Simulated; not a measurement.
With DFT-r²SCAN with PAW potentials, Eu in the bcc (W type) structure (Im-3m) relaxes to a = 4.446 Å.

Electronic character: metallic (no gap). The magnetic state found is ferromagnetic. Total magnetization: 7.86 μB per one-atom cell.

Its a lies over 2 % below tabulated measurements. The moment fits the usual divalent Eu, with a half-filled 4f shell and spin-polarised conduction electrons, so it gives no sign of a change of valence.

The r²SCAN relaxation kept the symmetry of its start. Spin order of the final state: ferromagnetic, chosen from 3 collinear starts compared on coarse meshes (ties went to the first, and starts can fall back to one state), not a proven ground state. Textbook magnetic order: helical. The 4f shell is in the valence, and the state reached may lie above the lowest one. Other orbital occupations within this spin state were not tried. No Hubbard U is applied. Scalar-relativistic: spin–orbit coupling is off unless named, which matters more the heavier the elements.

Potentials: the later of the program's two PAW sets.
